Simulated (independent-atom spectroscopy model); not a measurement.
## X-ray reflectivity of Si₃N₄ / Al₂O₃

Calculated: specular X-ray reflectivity by Parratt recursion with Névot-Croce roughness and Henke factors; no beam divergence or background; θ is the grazing angle of incidence, not 2θ. Photon energy 17479.3 eV; layers from the top.

```tsv
layer	density (g/cm³)	thickness (nm)	roughness of its top (nm)
Si₃N₄	2.96	50.5	0.8
Al₂O₃	3.95	substrate	0.16
```

```csv
θ (°),log₁₀ R
0.06,0.00
0.07,0.00
0.08,0.00
0.09,0.00
0.1,0.00
0.11,-0.01
0.12,-0.31
0.13,-0.12
0.14,-0.64
0.15,-1.74
0.16,-1.38
0.17,-1.39
0.18,-2.31
0.19,-1.86
0.2,-1.78
0.21,-2.42
0.22,-2.44
0.23,-2.11
0.24,-2.41
0.25,-3.08
0.26,-2.54
0.27,-2.49
0.28,-3.01
0.29,-3.21
0.3,-2.76
0.31,-2.87
0.32,-3.56
0.33,-3.32
0.34,-3.00
0.35,-3.24
0.36,-4.01
0.37,-3.47
0.38,-3.26
0.39,-3.60
0.4,-4.35
0.41,-3.64
0.42,-3.50
0.43,-3.95
0.44,-4.59
0.45,-3.82
```

The reflectivity stays below one half from 0.14° on. Away from its ends the grid shows 10 minima deeper than 0.02 in log₁₀ R, and log₁₀ R is -3.8 at 0.45°.
